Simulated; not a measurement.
N (P4_2/mnm), relaxed with PBE+D3(BJ) (plane waves, PAW): a = 4.094 Å, b = 4.094 Å, c = 5.332 Å, α = 90.00°, β = 90.00°, γ = 90.00°.

gap (eV): 6.98

### Question
The same phase is relaxed and computed with PBE in the same code. What are the cell and these values now?

### Answer
a = b = 4.493 Å, c = 5.771 Å, α = β = γ = 90.00°.

- gap (eV): 7.43

Not the usual ambient phase: N, P4_2/mnm (N on 4f). Gas or liquid at ambient conditions: N, P4_2/mnm (N on 4f). Weakly bound layers, chains or molecules computed without a dispersion correction, so cells and soft constants are ill determined: N, P4_2/mnm (N on 4f) with PBE. All cells were relaxed under the symmetry of their starts (and spin orders); stability against distortions was not tested throughout.

Potentials: the later of the program's two PAW sets.

The program is a plane-wave DFT code.
